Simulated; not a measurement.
Gd₂SO₂:
```
Gd2SO2
1.0
    3.85339     0.00000     0.00000
   -1.92670     3.33714     0.00000
    0.00000     0.00000     6.67091
Gd O S
2 2 1
Direct
  0.33333   0.66667   0.28164
  0.66667   0.33333   0.71836
  0.33333   0.66667   0.62879
  0.66667   0.33333   0.37121
  0.00000   0.00000   0.00000
```
The run is spin-polarised.

Relaxed with r²SCAN. Signs of the starting moments, in the order of the atoms: + + 0 0 0.

Question: Give the Löwdin moments and the Bader charges and volumes of the independent atoms, r²SCAN (plane waves, PAW).

Answer: 

```tsv
atom	Löwdin moment (μB)	Bader charge (e)	Bader volume (Å³)
Gd1	7.02	+2.07	15.2
O3	-0.01	-1.38	14.2
S5	-0.02	-1.38	26.9
```

Space group P-3m1. The workflow started from an entry of the Crystallography Open Database (COD, 293 K). Its standing as an ambient phase is unchecked. The cell was relaxed with r²SCAN under the symmetry of its start; whether a distortion lowers the energy is not shown. Magnetic state: ferromagnetic, which is not the lowest found: of 2 collinear orders compared on coarse meshes, the antiferromagnetic one (the two Gd moments opposed) came out slightly lower in energy. Caveat: open 4f shells can settle in a state that is not the lowest. Other orbital occupations within this spin state were not tried. No Hubbard U is applied. Scalar-relativistic: spin–orbit coupling is off unless named, which matters more the heavier the elements.

Potentials: the later of the program's two PAW sets.
